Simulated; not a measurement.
MgAl3N3O:
```cif
data_Al3MgN3O
_chemical_formula_sum 'Mg1 Al3 O1 N3'
_space_group_name_H-M_alt 'Pm'
_space_group_IT_number 6
_space_group_name_Hall 'P -2y'
_cell_length_a 5.04493
_cell_length_b 3.15421
_cell_length_c 5.49596
_cell_angle_alpha 90.000
_cell_angle_beta 90.119
_cell_angle_gamma 90.000
loop_
_space_group_symop_operation_xyz
  'x, y, z'
  'x, -y, z'
loop_
_atom_site_label
_atom_site_type_symbol
_atom_site_symmetry_multiplicity
_atom_site_Wyckoff_symbol
_atom_site_fract_x
_atom_site_fract_y
_atom_site_fract_z
_atom_site_occupancy
Mg1 Mg 1 a 0.48981 0.00000 0.33417 1
Al1 Al 1 b 0.01478 0.50000 0.15421 1
O1 O 1 a 0.90525 0.00000 0.33432 1
N1 N 1 b 0.37084 0.50000 0.15113 1
Al2 Al 1 b 0.48664 0.50000 0.83566 1
Al3 Al 1 a 0.00731 0.00000 0.67788 1
N2 N 1 b 0.87237 0.50000 0.83096 1
N3 N 1 a 0.37301 0.00000 0.68167 1
```

Relaxed with PBEsol.

Q: Give the optical modes at the zone centre with their infrared activity from DFPT, plane-wave PAW PBEsol.

A: Transverse frequencies, without the LO–TO term; a row sums one degenerate level.

```
ω (cm⁻¹)  degeneracy  IR ((D/Å)²/amu)     activity  symmetry
--------  ----------  ---------------  -----------  --------
192                1             0.01  IR-inactive       A''
210                1             0.32           IR        A'
211                1             0.49           IR       A''
272                1             0.10           IR        A'
309                1             0.60           IR       A''
348                1             1.43           IR        A'
407                1            10.82           IR       A''
427                1             6.52           IR        A'
444                1            13.89           IR        A'
469                1             3.57           IR        A'
500                1            12.72           IR        A'
527                1             1.75           IR        A'
618                1             7.37           IR       A''
621                1             6.56           IR        A'
631                1            25.59           IR        A'
638                1            25.09           IR       A''
671                1            16.25           IR        A'
676                1            12.10           IR       A''
707                1             1.01           IR        A'
738                1            12.53           IR        A'
786                1            14.03           IR        A'
```

Q: How high does the top mode go among those that the LO–TO term moves?

A: 892 cm⁻¹ for q along x, 841 cm⁻¹ for q along y, 861 cm⁻¹ for q along z.

The start of the workflow was typed in or built on a structure type; neither database checked (COD, Materials Project) lists it. Its standing as an ambient phase is unchecked. The PBEsol relaxation kept the symmetry of its start; its stability against distortions is not shown here.

Potentials: the earlier of the program's two PAW sets. The files were generated under PBE; for other functionals the program regenerates the frozen cores, and for LDA and PBEsol the local potential too.
